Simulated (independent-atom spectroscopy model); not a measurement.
## X-ray reflectivity of CdTe / VO₂ / Si

Simulated: specular X-ray reflectivity by Parratt recursion with Névot-Croce roughness and Henke factors; no beam divergence or background; θ is the grazing angle of incidence, not 2θ. Photon energy 8047.8 eV; layers from the top.

| layer | density (g/cm³) | thickness (nm) | roughness of its top (nm) |
| --- | --- | --- | --- |
| CdTe | 5.66 | 42.6 | 0.42 |
| VO₂ | 4.29 | 1.97 | 0.36 |
| Si | 2.33 | substrate | 0.66 |

```
θ (°)  log₁₀ R
 0.07    -0.02
 0.09    -0.03
 0.11    -0.04
 0.13    -0.05
 0.15    -0.05
 0.17    -0.06
 0.19    -0.08
 0.21    -0.09
 0.23    -0.11
 0.25    -0.13
 0.27    -0.16
 0.29    -0.22
 0.31    -0.35
 0.33    -0.61
 0.35    -0.78
 0.37    -1.10
 0.39    -1.16
 0.41    -1.24
 0.43    -1.57
 0.45    -1.61
 0.47    -1.55
 0.49    -1.75
 0.51    -2.04
 0.53    -1.96
 0.55    -1.90
 0.57    -2.08
 0.59    -2.36
 0.61    -2.30
 0.63    -2.21
 0.65    -2.32
 0.67    -2.58
 0.69    -2.63
 0.71    -2.51
 0.73    -2.53
 0.75    -2.72
 0.77    -2.89
 0.79    -2.81
 0.81    -2.76
 0.83    -2.86
 0.85    -3.05
 0.87    -3.09
 0.89    -3.01
 0.91    -3.03
 0.93    -3.16
 0.95    -3.28
 0.97    -3.25
 0.99    -3.22
 1.01    -3.29
 1.03    -3.42
 1.05    -3.46
```

The reflectivity stays below one half from 0.31° on. Away from its ends the grid shows 7 minima deeper than 0.02 in log₁₀ R, and log₁₀ R is -3.5 at 1.05°.
